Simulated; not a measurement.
Ge in space group Fd-3m (No. 227; Ge on 8b, Ge on 32e, Ge on 96g) under volume change, PBEsol in a plane-wave PAW code, shape and atoms relaxed at each volume.

| V (Å³/atom) | E − E(relaxed) (meV/atom) | P (GPa) |
|---|---|---|
| 23.709 | 46.8 | 6.99 |
| 24.490 | 19.5 | 4.25 |
| 25.272 | 4.6 | 1.94 |
| 26.054 | 0.0 | 0.00 |
| 26.835 | 4.1 | -1.63 |
| 27.617 | 15.5 | -3.00 |
| 28.398 | 33.0 | -4.14 |

Task: What does a third-order Birch–Murnaghan fit give for V₀, B₀ and B′?

Result: V₀ = 26.05 Å³/atom, B₀ = 59.1 GPa, B′ = 4.8.

The workflow started from a Materials Project entry (that database holds measured and hypothetical structures alike). Its sites differ from those of the usual phase in this space group: another stacking or structure type. The cell was relaxed with PBEsol under the symmetry of its start; its stability against distortions is not shown here.

Potentials: the earlier of the program's two PAW sets. The files were generated under PBE; for other functionals the program regenerates the frozen cores, and for LDA and PBEsol the local potential too.
